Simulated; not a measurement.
The relaxed structure here is a generated cell of Si: the first start was made by a random draw of sites in a space group, and the end was not matched to a known phase here, so it may be hypothetical. Known forms of Si include space group No. 227.

The end point of a relaxation of Si. Space group P6/mmm (No. 191). Level of theory: r2SCAN (plane waves to 500 eV, PAW, scalar-relativistic).

Space group P6/mmm (No. 191); a = 5.1648 Å, b = 5.1648 Å, c = 2.5181 Å, α = 90.00°, β = 90.00°, γ = 120.00°

```json
[
 {"atom": "Si", "site": "1b", "symmetry": "6/mmm", "x": "0.0000", "y": "0.0000", "z": "0.5000"},
 {"atom": "Si", "site": "3f", "symmetry": "mmm", "x": "0.0000", "y": "0.5000", "z": "0.0000"}
]
```

For Si, the volume per atom is 14.54 Å³, the band gap is no gap (metallic) and the density of states at the Fermi level is about 0.45 states/eV/atom (0.05 eV Fermi–Dirac broadening, 11×11×18 k-mesh). The shortest distances is Si–Si 2.52 Å and the k-mesh is 11×11×18.

Band energies at high-symmetry points (eV from the Fermi level; labels of this space group; no spin-orbit coupling), from −5 eV up to 1.1 eV:

```csv
point,energies
Γ,–
M,-2.49 -2.37 -1.90 -1.83
K,-4.91 -4.91
A,-3.65 -3.07 -2.57 -2.57 -2.18 -2.18 -1.68 -1.68 -1.35 -0.88 -0.88
L,-4.76 -3.77 -3.66 -2.77
H,-0.63 -0.27 -0.27 0.36
```

No spin polarisation in the result.

The run could not lose the symmetry of its start, so the end can be a saddle point.

All atoms sit on sites fixed by symmetry, so only the cell could relax.
